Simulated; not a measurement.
# RaSe, relaxed from a wurtzite start to space group P6_3/mmc (read at 0.02 Å), explained

Level of theory: DFT, PBE, scalar-relativistic, no spin polarisation; plane waves to 600 eV with PAW datasets, Γ-centred 6×6×4 mesh, 0.05 eV Gaussian smearing; PAW files: the program's generated set soft_2.

This is a trial structure: the heavier alkaline earths' oxides and chalcogenides take the rock-salt structure.

The relaxed structure (symmetry read at 0.01 Å). It takes space group P6_3/mmc (No. 194, hexagonal). The conventional cell has a = 5.762 Å, b = 5.762 Å, c = 6.799 Å, α = 90.00°, β = 90.00°, γ = 120.00°. Ra (site symmetry -6m2) has 5 Se at 3.33 to 3.40 Å as nearest neighbours. Around Se (site symmetry -6m2) lie 5 Ra at 3.33 to 3.40 Å. (Neighbours are counted to 15 % beyond the shortest distance.)

Results at this level of theory:

```
Volume                                                : 48.87 Å³/atom
Band gap                                              : 2.06 eV
Smallest direct gap                                   : 2.06 eV
Bader charges                                         : Ra 1.43; Se -1.43 e
Formation energy from the elements (0 K, uncorrected) : -1.82 eV/atom
Bulk modulus (Birch–Murnaghan)                        : 26 GPa
Pressure derivative B0′                               : 4.5
```

**Question.** Should it be a metal or an insulator?

**Answer.** Formal charges Ra²⁺, Se²⁻ balance and leave closed shells on every ion, so a band insulator is expected, and the gap is 2.06 eV.

**Question.** What kind of gap is it?

**Answer.** It is direct, 2.06 eV. Within 0.6 eV of the edges the projected states are 97 % Se 4p at the top of the valence band and 78 % Ra 7s at the bottom of the conduction band. The lowest excitation takes an electron from Se back to Ra, as in polar semiconductors.

Bader charges against formal ones: Ra +1.43 (+2), Se −1.43 (−2). The cations give up 71 % of the formal charge; Bader charges stay under formal ones because the anions' density reaches into the cations' basins.

**Question.** How stiff is it, in energy terms?

**Answer.** B0·V0 = 25.5 GPa × 48.86 Å³ = 7.79 eV/atom sets the scale: near the minimum ΔE ≈ ½ B0 V0 x², with x = V/V0 − 1, and a pressure of 0.26 GPa squeezes the volume by about 1 %. At the ends of the curve: x = −5.5 % predicts 11.7 meV/atom and the run gives 12.9; x = +10.0 % predicts 39.1 meV/atom and the run gives 32.8. The curve is steeper than the parabola on the compressed side and flatter on the expanded side: the bulk modulus rises with pressure.

Semilocal functionals underestimate band gaps, commonly by a third or more. These numbers lack spin–orbit coupling.

Wall-clock times with 4 atoms in the input, where recorded: PBE fixed-volume relaxation (7 runs), 31 to 58 s each; PBE single point, 2.5 min. They ran on 2 threads of Arm Neoverse V2. Launch command: `dft run input.yaml --threads 2 --pin off --max-ram 3072MiB --backend cpu --events-out ev --progress --plain --runs-dir out`. The times give a sense of scale, and aren't a controlled comparison. The hosts were shared with other jobs. The program was a development build.
